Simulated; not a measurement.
Here is the system:

AlP (zinc blende)

```
CELL_PARAMETERS angstrom
      0.00000     2.73927     2.73927
      2.73927     0.00000     2.73927
      2.73927     2.73927     0.00000
ATOMIC_POSITIONS crystal
  P  0.75000 0.75000 0.75000
  Al 0.00000 0.00000 0.00000
```

This relaxed cell (volume V₀) is scaled evenly in all directions, its shape held. Symmetry pins the atoms to their sites.

These are r2SCAN (plane waves to 500 eV, PAW, scalar-relativistic) values and carry that method's errors. k mesh 11×11×11 (Γ-centred), Fermi-Dirac smearing 0.05 eV. E stands for the smeared free energy. Compression counts positive. AlP was relaxed with its symmetry unable to fall. ΔE is measured from the relaxed starting cell.

The scan covers V/V₀ from 0.940 to 1.060 in 9 points.

Problem. What pressure does the cell carry at V/V₀ = 0.940?

Solution. 6.35 GPa.

Problem. What is ΔE at V/V₀ = 1.060?

Solution. 18.9 meV/atom.

Problem. What is ΔE at V/V₀ = 0.940?

Solution. 23.2 meV/atom.

(A scan under strain: stresses follow from slopes of the energy per volume, elastic moduli from its curvatures.)
